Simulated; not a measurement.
LiF (CsCl type, Pm-3m) under volume change, HSE06 (plane waves, PAW), scaled uniformly.

```csv
V (Å³/atom),E − E(relaxed) (meV/atom),P (GPa),gap on the k-mesh (eV)
7.324,?,?,?
7.565,7.6,5.26,10.67
7.806,1.8,2.43,10.36
8.048,0.0,0.02,10.07
8.289,1.6,-2.04,9.81
8.531,?,?,?
8.772,12.9,-5.30,9.32
```

**Question.** What belongs in the gaps?

**Answer.** 
- 8.531, E − E(relaxed) (meV/atom): 6.0
- 8.531, P (GPa): -3.80
- 8.531, gap on the k-mesh (eV): 9.56
- 7.324, E − E(relaxed) (meV/atom): 17.9
- 7.324, P (GPa): 8.58
- 7.324, gap on the k-mesh (eV): 11.00

**Question.** What does a third-order Birch–Murnaghan fit give for V₀, B₀ and B′?

**Answer.** V₀ = 8.05 Å³/atom, B₀ = 74.1 GPa, B′ = 4.3.

**Question.** How does the gap respond to pressure near equilibrium?

**Answer.** dE_g/d ln V ≈ -9.2 eV, so dE_g/dP = −(dE_g/d ln V)/B₀ ≈ 120 meV/GPa (for the gap sampled on this mesh).

The first step of the workflow began from a Materials Project structure, measured or hypothetical; the Crystallography Open Database copy checked does not list it. It is not the phase usual at ambient conditions (space group No. 225). Symmetry was held in the HSE06 relaxation; whether a distortion lowers the energy is not shown.

Potentials: the later of the program's two PAW sets.
